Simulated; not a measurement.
B$_{2}$CO in space group P-4m2 (No. 115; B on 2g, C on 1a, O on 1c), PBEsol in a plane-wave PAW code, all energies at zero smearing, with the estimated change up to a 700 eV cutoff added, with one set of potentials and settings (totals compare only within such a set). Cell of 4 atoms (2 B, 1 C, 1 O): -1114.005 eV.

```csv
element,reference phase,E (eV/atom)
B,"R-3m, 12 atoms in the cell",-152.6704
C,"P6_3/mmc, 4 atoms in the cell",-246.6953
O,"C2/m, 4 atoms in the cell, spin-polarised",-558.3609
```

Formation energy per atom, worked out: (-1114.005 − 2×(-152.6704) − 1×(-246.6953) − 1×(-558.3609))/4 = -0.902 eV/atom (-87 kJ per mol of atoms), at 0 K, without zero-point energy or fitted corrections.

The start of the workflow was typed in or built on a structure type; neither database checked (COD, Materials Project) lists it. Its standing as an ambient phase is unchecked. The PBEsol relaxation kept the symmetry of its start; whether a distortion lowers the energy is not shown. The references are the lowest solids computed at this level, not always the standard phases (solids in place of the gases).

Potentials: the earlier of the program's two PAW sets. The files were generated under PBE; for other functionals the program regenerates the frozen cores, and for LDA and PBEsol the local potential too.
